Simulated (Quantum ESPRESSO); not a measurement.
Field gradients of Li3P from the PAW reconstruction of the field gradient on a scalar-relativistic PBE ground state (a modified build of Quantum ESPRESSO, JTH datasets), 20 Ha, k-mesh 6×6×3 through Γ:

```xyz
8
Lattice="4.1771 0.0000 0.0000 -2.0885 3.6175 0.0000 0.0000 0.0000 7.6980" Properties=species:S:1:pos:R:3 pbc="T T T"
Li     0.0000     0.0000     1.9245
Li     0.0000     0.0000     5.7735
Li     0.0000     2.4116     4.5046
Li     2.0885     1.2058     3.1934
Li     2.0885     1.2058     0.6556
Li     0.0000     2.4116     7.0424
P      0.0000     2.4116     1.9245
P      2.0885     1.2058     5.7735
```
The cell was made here from a computed Materials Project entry: strained by +2 % along the unique axis and by -1 % across it, atoms relaxed (PBE without dispersion, pw.x of Quantum ESPRESSO, symmetry kept). The parent is Li3P in P6₃/mmc; whether this form has been observed was not checked. Stability against distortions was not tested.

Vzz is the sum of three terms, each taken along its main axis: the smooth valence density, the ions (nucleus and frozen core) with the augmentation charges of all other spheres, and the all-electron minus smooth density in the atom's own sphere. The split hangs on the datasets.  Cores are frozen. Against all-electron runs on small test molecules, this scheme's |Vzz| missed by +6 % on Li. P had no test against all-electron runs.

```json
[
 {"site": "Li1 (atoms 1, 2)", "smooth valence density": "0.177", "ions and other spheres": "-0.148", "own sphere": "?", "Vzz (a.u.)": "?"},
 {"site": "P (atoms 7, 8)", "smooth valence density": "0.046", "ions and other spheres": "-0.029", "own sphere": "?", "Vzz (a.u.)": "?"}
]
```

**Question.** Fill in the missing entries.

**Answer.** 
- Li1 (atoms 1, 2), own sphere: 0.005
- Li1 (atoms 1, 2), Vzz (a.u.): 0.034
- P (atoms 7, 8), own sphere: 0.226
- P (atoms 7, 8), Vzz (a.u.): 0.243
